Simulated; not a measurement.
NiO:
```
CELL_PARAMETERS angstrom
      1.46188     0.84401     4.72557
     -1.46188     0.84401     4.72557
      0.00000    -1.68803     4.72557
ATOMIC_POSITIONS crystal
  Ni 0.00000 0.00000 0.00000
  O  0.75000 0.75000 0.75000
  Ni 0.50000 0.50000 0.50000
  O  0.25000 0.25000 0.25000
```
The run is spin-polarised; directions of the spins, atom by atom: ↑ 0 ↓ 0.

Relaxed with PBEsol. Independent-particle spectrum: no excitons, no local fields, no scissors shift; 0.1 eV broadening; ε₁ of the summed bands alone.

Question: Tabulate the dielectric function from plane-wave PAW PBEsol.

Answer: 

| E (eV) | ε₁ xx | ε₂ xx | ε₁ zz | ε₂ zz |
|---|---|---|---|---|
| 0.0 | 21.04 | 0.00 | 21.03 | 0.00 |
| 0.4 | 22.14 | 0.00 | 22.25 | 0.00 |
| 0.8 | 26.90 | 0.01 | 28.28 | 0.09 |
| 1.2 | 48.51 | 11.35 | 44.79 | 19.45 |
| 1.6 | 10.65 | 40.48 | 7.95 | 28.88 |
| 2.0 | -10.27 | 32.46 | 2.37 | 24.66 |
| 2.4 | -11.68 | 14.74 | -11.69 | 19.00 |
| 2.8 | -9.86 | 6.66 | -9.98 | 6.58 |
| 3.2 | -5.73 | 2.62 | -5.69 | 2.57 |
| 3.6 | -1.89 | 0.59 | -1.63 | 0.49 |
| 4.0 | 0.48 | 1.17 | 0.75 | 1.22 |
| 4.4 | 1.95 | 1.68 | 2.23 | 1.92 |
| 4.8 | 2.06 | 2.24 | 2.24 | 2.40 |
| 5.2 | 2.45 | 2.36 | 2.54 | 2.51 |
| 5.6 | 2.66 | 2.53 | 2.62 | 2.67 |
| 6.0 | 2.85 | 3.06 | 3.09 | 3.03 |
| 6.4 | 3.34 | 3.97 | 3.21 | 4.34 |
| 6.8 | 2.55 | 4.42 | 2.72 | 4.42 |
| 7.2 | 0.41 | 3.83 | 0.69 | 4.25 |
| 7.6 | 1.28 | 2.83 | 1.09 | 2.92 |
| 8.0 | 1.61 | 2.98 | 1.52 | 3.06 |
| 8.4 | 0.96 | 3.43 | 0.88 | 3.45 |
| 8.8 | 0.60 | 2.49 | 0.56 | 2.51 |
| 9.2 | 0.91 | 1.87 | 0.85 | 1.91 |
| 9.6 | 1.44 | 1.55 | 1.34 | 1.55 |
| 10.0 | 1.76 | 1.40 | 1.64 | 1.33 |
| 10.4 | 2.50 | 1.49 | 2.54 | 1.23 |
| 10.8 | 3.14 | 1.85 | 3.49 | 1.81 |
| 11.2 | 4.03 | 3.23 | 4.10 | 3.74 |
| 11.6 | 2.31 | 4.33 | 2.13 | 4.09 |
| 12.0 | 1.46 | 4.53 | 1.47 | 4.39 |

Question: From ε at 2.9 eV (xx: -8.48 + 5.21i), find n, k, the normal reflectivity and the absorption coefficient.

Answer: n = 0.86, k = 3.036, R = 73 %, α = 2kE/ħc = 890000 cm⁻¹.

With all bands, ε∞ without local fields is 21.4 (xx = yy), 21.3 (zz). DFPT, with local fields, gives 22.0 (xx = yy), 22.7 (zz).

Space group R-3m (nearly rock salt). The cell lies within 0.08 Å of space group Fm-3m (rock salt), so the lower symmetry may be a remainder of the relaxation or due to the spin order. The PBEsol relaxation kept the symmetry of its start, as lowered by the spin order. Spin order of the final state: antiferromagnetic, chosen from 5 collinear starts compared on coarse meshes (ties went to the first, and starts can fall back to one state), not a proven ground state. Textbook magnetic order: antiferromagnetic. No Hubbard U is applied.

Potentials: the earlier of the program's two PAW sets. The files were generated under PBE; for other functionals the program regenerates the frozen cores, and for LDA and PBEsol the local potential too.
